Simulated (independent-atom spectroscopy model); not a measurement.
Peak areas are calculated for a homogeneous solid (computed cross sections, dipole angular factors, TPP-2M paths, tabulated binding energies of the elements, no chemical shifts). The TPP-2M gap parameter is set to 0, which shortens the paths if the solid is an insulator. Listed are full shells bound by more than 14 eV, with kinetic energy above 150 eV and area above 1 % of the strongest (a doublet is listed only if both partners pass the cuts on binding and kinetic energy, and then whole if its stronger partner passes 1 %); Auger lines and the 2s levels of N, O and F are left out, and shallow levels are bands in real solids. Conditions: photon energy 1253.6 eV, 60° between source and analyser; density 8.758 g/cm³.

Problem. Which composition gives this spectrum?

| binding energy (eV) | relative intensity |
| --- | --- |
| 22.0 | 4.7 |
| 32.0 | 1.7 |
| 41.7 | 28.2 |
| 47.3 | 14.6 |
| 50.5 | 7.4 |
| 81.4 | 6.9 |
| 127.7 | 34.9 |
| 133.0 | 24.0 |
| 141.2 | 33.5 |
| 146.2 | 17.2 |
| 204.7 | 15.1 |
| 257.0 | 19.4 |
| 284.0 | 8.6 |
| 307.2 | 100.0 |
| 311.9 | 68.6 |
| 360.0 | 7.1 |
| 496.5 | 63.6 |
| 521.3 | 30.7 |
| 628.1 | 20.8 |

In this model the signal per atom, relative to the largest, is 0.698 for the peak at 127.7, 0.335 for the peak at 141.2, 1.00 for the peak at 307.2.

A. EuAs₂Rh₂
B. Eu₂AsRh
C. Eu₂AsRh₂
D. Eu₂As₂Rh

Solution. A. Assignments: 22.0 Eu 5p, 32.0 Eu 5s, 41.7 As 3d, 47.3 Rh 4p3/2, 50.5 Rh 4p1/2, 81.4 Rh 4s, 127.7 Eu 4d5/2, 133.0 Eu 4d3/2, 141.2 As 3p3/2, 146.2 As 3p1/2, 204.7 As 3s, 257.0 Eu 4p3/2, 284.0 Eu 4p1/2, 307.2 Rh 3d5/2, 311.9 Rh 3d3/2, 360.0 Eu 4s, 496.5 Rh 3p3/2, 521.3 Rh 3p1/2, 628.1 Rh 3s. Intensity over signal per atom gives Eu 34.9/0.698 ≈ 50, As 33.5/0.335 ≈ 100, Rh 100.0/1.00 ≈ 100, in the ratio 1 : 2 : 2.
